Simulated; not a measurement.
An input:

Input:
```yaml
crystal:
  lattice:
    - [0.0, 2.2739359656, 2.2739359656]
    - [2.2739359656, 0.0, 2.2739359656]
    - [2.2739359656, 2.2739359656, 0.0]
  atoms:
    - { symbol: Hf, position: [0.0, 0.0, 0.0] }
    - { symbol: N, position: [0.5, 0.5, 0.5] }
kpoints:
  mp_grid: { grid: [15, 15, 15] }
  band_path:
    path:
      - [[0.0, 0.0, 0.0], [0.5, 0.0, 0.5], [0.625, 0.25, 0.625]]  # Γ-X-U
      - [[0.375, 0.375, 0.75], [0.0, 0.0, 0.0], [0.5, 0.5, 0.5], [0.5, 0.25, 0.75], [0.5, 0.0, 0.5]]  # K-Γ-L-W-X
    npoints: 18
basis: { xc_grid: 2 }
hamiltonian:
  xc: pbe
  pseudopotentials: { paw: { folder: ./paw }, kind: paw }
scf:
  n_extra_bands: 8
  convergence: { dr2_threshold: 0.0000000001 }
  occupations: { method: gaussian, width: 0.05 }
checkpoint: { write: metal.run }
output:
  forces: true
  stress: true
  eigenvalues: true
  cutoff_correction: 700 eV
  dos:
    e_range: [-15.0, 12.0]
    de: 0.05
    nscf_kmesh: { grid: [24, 24, 24] }
    projected: { site_lists: { cell: [Hf, N] } }
```

### Question
How many symmetry operations and irreducible k-points will the run report?

### Answer
48 operations, 120 of 3375 k-points.

### Question
With a cutoff of 420 eV, how many plane waves at Γ?

### Answer
459.

It took about 27 core-seconds (a rough figure) on shared server cores.

Space group Fm-3m (rock salt). Symmetry was held in the PBE relaxation. No spin polarisation was allowed. With an odd number of electrons in the cell and no spin polarisation, the count alone makes it a metal. Scalar-relativistic: spin–orbit coupling is off unless named, which matters more the heavier the elements.

Potentials: the earlier of the program's two PAW sets.

The program is a plane-wave DFT code.
